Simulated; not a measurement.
Zr (bcc (W type), Im-3m) at seven volumes, LDA in a plane-wave PAW code, scaled uniformly. One row is withheld.

```csv
V (Å³/atom),P (GPa)
19.200,10.38
19.833,6.46
20.466,3.04
21.099,0.00
21.732,-2.74
22.365,?
22.998,-7.36
```

Q: Fit the shown pressures and predict the withheld one.

A: P = (3/2)B₀(x^(7/2) − x^(5/2))[1 + (3/4)(B′ − 4)(x − 1)] with x = (V₀/V)^(2/3). Least squares on the six rows gives V₀ = 21.095 Å³/atom, B₀ = 96.5 GPa, B′ = 2.87. At V = 22.365, x = 0.9618 and P = -5.18 GPa. The run itself gave -5.19 GPa.

This is a known high-temperature phase of the composition, computed here at zero temperature. The LDA relaxation kept the symmetry of its start; its stability against distortions is not shown here. No spin polarisation was allowed.

Potentials: the later of the program's two PAW sets.
